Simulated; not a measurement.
## ZrH and its competing phases

These are results of DFT PBE, scalar-relativistic, plane waves, PAW, not measurements. All cells share a 420 eV cutoff and Γ-centred k meshes spaced at most about 0.3 Å⁻¹ (about 0.25 or finer for metals, 2π included). No spin polarisation.

Energies over the elements count from the elements' standard structures at the same level (H₂ as a molecule), with no fitted energy shifts.

These are static total energies at zero pressure. With hydrogen, zero-point motion can shift formation energies by some tens of meV/atom.

The competitors are the elements and 3 reference phases of this chemical system (from databases or known types: ZrH, ZrH2, ZrH3), relaxed at the same level; other known phases may be missing.

The candidate was reached from: WN type (Fm-3m).

```
Zr H
1.0
     0.00000    2.29794    2.29794
     2.29794    0.00000    2.29794
     2.29794    2.29794    0.00000
Zr H
1 1
Direct
  0.50000 0.50000 0.50000
  0.00000 0.00000 0.00000
```

Question: Where does it stand against these competitors?

Answer: Not the lowest form: another structure of the same formula lies lower. Its formation energy is -0.321 eV/atom. The lowest competing phase at this composition is this:

```
phase         space group  source  share of atoms  ΔE_f (eV/atom)
  ZrH  P4_2/mmc (No. 131)     COD          1.0000          -0.433
```

The candidate lies 112 meV/atom above this phase. The candidate matches no cell in the subsets of the Crystallography Open Database and the Materials Project at hand. It is metastable at best. Checks: no imaginary mode at Γ (other wave vectors untested). Shaken at random and relaxed again it fell by 41 meV/atom, so it probably isn't a firm minimum. It has the rock salt type.
